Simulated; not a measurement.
A relaxation computed with an electronic-structure code, from input to last step.

```yaml
crystal:
  lattice:
    - [4.5934389593, 0.0, 0.0]
    - [0.0, 4.5934389593, 0.0]
    - [0.0, 0.0, 11.4679601287]
  atoms:
    - { symbol: Sr, position: [0.0, 0.0, 0.0] }
    - { symbol: Sr, position: [0.5, 0.5, 0.5] }
    - { symbol: Cd, position: [0.0, 0.5, 0.25] }
    - { symbol: Cd, position: [0.5, 0.0, 0.25] }
    - { symbol: Cd, position: [0.5, 0.0, 0.75] }
    - { symbol: Cd, position: [0.0, 0.5, 0.75] }
    - { symbol: Ge, position: [0.0, 0.0, 0.3898994863] }
    - { symbol: Ge, position: [0.5, 0.5, 0.1101005137] }
    - { symbol: Ge, position: [0.5, 0.5, 0.8898994863] }
    - { symbol: Ge, position: [0.0, 0.0, 0.6101005137] }
basis:
  ecutwfc: 420
kpoints:
  mp_grid: { grid: [8, 8, 4] }
hamiltonian:
  xc: pbesol
scf:
  occupations: { method: gaussian, width: 0.1 }
output:
  forces: true
  stress: true
  eigenvalues: true
relax:
  adjacent_minimum: "off"
  f_tol: 0.008
  max_steps: 40
  cell: { stress_tol: 0.015, fix: [a, b, gamma] }
```

```bash
dft run input.yaml --threads 1 --pin off --max-ram 2560MiB --backend cpu --events-out ev --progress --plain --runs-dir out
```

Method: DFT PBEsol, scalar-relativistic, plane waves, PAW.

Of 4 frames 3 are shown, positions in Å and forces in eV/Å; the SCF threshold varies from step to step. Steps run on the plane waves of an earlier cell, with a Pulay correction in the pressure. The basis is chosen afresh for the last frame, the zero of the energies, and at times for earlier ones too; energy and pressure can step there, also at an unchanged geometry. Where two frames share a geometry here, they differ by under 2 meV/atom and 0.3 GPa.

```xyz
10
Lattice="4.5934 0.0000 0.0000 0.0000 4.5934 0.0000 0.0000 0.0000 11.4680" Properties=species:S:1:pos:R:3:forces:R:3 pbc="T T T" step=1 free_energy_over_end_meV_per_atom=1.12 pressure_GPa=-1.94
Sr    0.0000    0.0000    0.0000    0.0000    0.0000    0.0000
Sr    2.2967    2.2967    5.7340    0.0000    0.0000    0.0000
Cd    0.0000    2.2967    2.8670    0.0000    0.0000    0.0000
Cd    2.2967    0.0000    2.8670    0.0000    0.0000    0.0000
Cd    2.2967    0.0000    8.6010    0.0000    0.0000    0.0000
Cd    0.0000    2.2967    8.6010    0.0000    0.0000    0.0000
Ge    0.0000    0.0000    4.4714    0.0000    0.0000   -0.0544
Ge    2.2967    2.2967    1.2626    0.0000    0.0000    0.0544
Ge    2.2967    2.2967   10.2053    0.0000    0.0000   -0.0544
Ge    0.0000    0.0000    6.9966    0.0000    0.0000    0.0544
10
Lattice="4.5934 0.0000 0.0000 0.0000 4.5934 0.0000 0.0000 0.0000 11.3436" Properties=species:S:1:pos:R:3:forces:R:3 pbc="T T T" step=2 free_energy_over_end_meV_per_atom=0.02 pressure_GPa=-1.39
Sr    0.0000    0.0000    0.0000    0.0000    0.0000    0.0000
Sr    2.2967    2.2967    5.6718    0.0000    0.0000    0.0000
Cd    0.0000    2.2967    2.8359    0.0000    0.0000    0.0000
Cd    2.2967    0.0000    2.8359    0.0000    0.0000    0.0000
Cd    2.2967    0.0000    8.5077    0.0000    0.0000    0.0000
Cd    0.0000    2.2967    8.5077    0.0000    0.0000    0.0000
Ge    0.0000    0.0000    4.4113    0.0000    0.0000    0.0213
Ge    2.2967    2.2967    1.2605    0.0000    0.0000   -0.0213
Ge    2.2967    2.2967   10.0831    0.0000    0.0000    0.0213
Ge    0.0000    0.0000    6.9323    0.0000    0.0000   -0.0213
10
Lattice="4.5934 0.0000 0.0000 0.0000 4.5934 0.0000 0.0000 0.0000 11.3055" Properties=species:S:1:pos:R:3:forces:R:3 pbc="T T T" step=4 free_energy_over_end_meV_per_atom=0.00 pressure_GPa=-1.22
Sr    0.0000    0.0000    0.0000    0.0000    0.0000    0.0000
Sr    2.2967    2.2967    5.6527    0.0000    0.0000    0.0000
Cd    0.0000    2.2967    2.8264    0.0000    0.0000    0.0000
Cd    2.2967    0.0000    2.8264    0.0000    0.0000    0.0000
Cd    2.2967    0.0000    8.4791    0.0000    0.0000    0.0000
Cd    0.0000    2.2967    8.4791    0.0000    0.0000    0.0000
Ge    0.0000    0.0000    4.3969    0.0000    0.0000   -0.0066
Ge    2.2967    2.2967    1.2558    0.0000    0.0000    0.0066
Ge    2.2967    2.2967   10.0497    0.0000    0.0000   -0.0066
Ge    0.0000    0.0000    6.9085    0.0000    0.0000    0.0066
```

Time: 3.2 min on 1 thread of Arm Neoverse V2 (shared host), peak memory 0.95 GiB.